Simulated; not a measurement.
Crystals of one structure type (rock salt) and one family of elements, relaxed and computed with an electronic-structure code at the PBEsol level (PAW).

```json
[
 {"crystal": "KI", "K_Hill (GPa)": "12.2", "G_Hill (GPa)": "6.1"},
 {"crystal": "NaI", "K_Hill (GPa)": "17.1", "G_Hill (GPa)": "9.2"},
 {"crystal": "KCl", "K_Hill (GPa)": "18.5", "G_Hill (GPa)": "?"},
 {"crystal": "CsF", "K_Hill (GPa)": "25.4", "G_Hill (GPa)": "10.6"},
 {"crystal": "KF", "K_Hill (GPa)": "33.2", "G_Hill (GPa)": "18.1"},
 {"crystal": "LiCl", "K_Hill (GPa)": "35.1", "G_Hill (GPa)": "23.6"},
 {"crystal": "LiF", "K_Hill (GPa)": "72.1", "G_Hill (GPa)": "51.9"}
]
```

Question: Fit a straight line to ln G against ln K and predict the withheld value.

Answer: Least squares on the 6 shown rows: ln G = 1.22 × ln K + (-1.317), with a scatter of 13 %. For KCl this gives 9.4. The run itself gave 10.0, within the scatter.

All cells were relaxed under the symmetry of their starts (and spin orders); stability against distortions was not tested throughout. Scalar-relativistic: spin–orbit coupling is off unless named, which matters more the heavier the elements.

Potentials: the later of the program's two PAW sets.
